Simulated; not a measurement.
According to the unnamed program at the PBE level (PAW), V₂O₃ in the corundum structure (R-3c) relaxes to a = 4.852 Å, c = 14.316 Å. V has 6 nearest neighbours from 1.97 Å (octahedral). Against the elements it lies at -2.25 eV/atom, with no fitted shifts.

Electronic character: metallic (no gap). The magnetic state found is ferromagnetic. The net moment is 0.45 μB per atom.

An equation-of-state fit gives a bulk modulus of 225 GPa.

The PBE relaxation kept the symmetry of its start. The final state is ferromagnetic, chosen from 5 collinear starts compared on coarse meshes (ties went to the first, and starts can fall back to one state), not a proven ground state. No Hubbard U is applied. The compound may be a true metal, but semilocal functionals without U, or a wrong spin order, can also close a gap. The references are the lowest solids computed at this level, not always the standard phases (solids in place of the gases).

Potentials: the earlier of the program's two PAW sets.
